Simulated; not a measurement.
SrTiO3:
```xyz
10
Lattice="-2.7437 2.7437 3.9041 2.7437 -2.7437 3.9041 2.7437 2.7437 -3.9041" Properties=species:S:1:pos:R:3 pbc="T T T"
Sr     0.0000     2.7437     1.9520
Sr     2.7437     0.0000     1.9520
Ti     0.0000     0.0000     0.0000
Ti     0.0000     0.0000     3.9041
O     -1.2373     1.5064     3.9041
O      3.9811     1.2373     0.0000
O      1.2373     1.5064     0.0000
O      1.5064     1.2373     3.9041
O      0.0000     0.0000     5.8561
O      0.0000     0.0000     1.9520
```

Cartesian axes are those of the cell as given.

Problem. Give the high-frequency dielectric tensor and the Born effective charge tensors of the independent atoms from DFPT, plane-wave PAW PBEsol.

Solution. 
ε∞:
```
6.31  0.00  0.00
0.00  6.31  0.00
0.00  0.00  6.35
```
Z* of atom 1 (Sr), rows: field, columns: displacement, in e:
```
2.52  0.00  0.00
0.00  2.52  0.00
0.00  0.00  2.58
```
Z* of atom 3 (Ti), rows: field, columns: displacement, in e:
```
 7.27   0.34   0.00
-0.34   7.27   0.00
 0.00   0.00   7.28
```
Z* of atom 5 (O), rows: field, columns: displacement, in e:
```
-3.88   1.87   0.00
 1.87  -3.88   0.00
 0.00   0.00  -2.05
```
Z* of atom 9 (O), rows: field, columns: displacement, in e:
```
-2.02   0.00   0.00
 0.00  -2.02   0.00
 0.00   0.00  -5.75
```

Space group I4/mcm. The workflow started from a Materials Project entry (that database holds measured and hypothetical structures alike); the Crystallography Open Database files this formula in space group No. 140, but the cells were not matched. It is not the phase usual at ambient conditions (space group No. 221). The cell was relaxed with PBEsol under the symmetry of its start. At this level the phase is dynamically unstable (imaginary phonons). No spin polarisation was allowed. Scalar-relativistic: spin–orbit coupling is off unless named, which matters more the heavier the elements.

Potentials: the later of the program's two PAW sets.
